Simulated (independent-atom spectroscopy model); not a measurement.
## Angle-resolved photoemission from 0.34 nm NbN on Si

Model calculation of the angle-resolved photoelectron peak ratio of a uniform film on a substrate, with effective attenuation lengths from TPP-2M inelastic mean free paths (nominal band gaps) corrected for elastic scattering by the single-scattering albedo, Dirac-Hartree-Slater cross sections, magic-angle geometry in the dipole approximation. Angles are from the surface normal. Film NbN (7.58 g/cm³) on Si (2.33 g/cm³), photon energy 5414.7 eV, peaks Nb 2p3/2 (film) and Si 1s (substrate).

Attenuation lengths: 3.63 nm for the film peak in the film, 4.18 nm for the substrate peak in the film and 6.42 nm in the substrate.

The ratio is R = R∞·[1 − exp(−d/(L_f cos θ))]/exp(−d/(L_s cos θ)), with L_f and L_s the first two lengths and R∞ = 1.425 the ratio of the bulk signals, which holds the third.

```tsv
emission angle (°)	film/substrate ratio
0	0.138
10	0.141
20	0.148
30	0.161
40	0.183
45	0.198
50	0.219
55	0.248
```
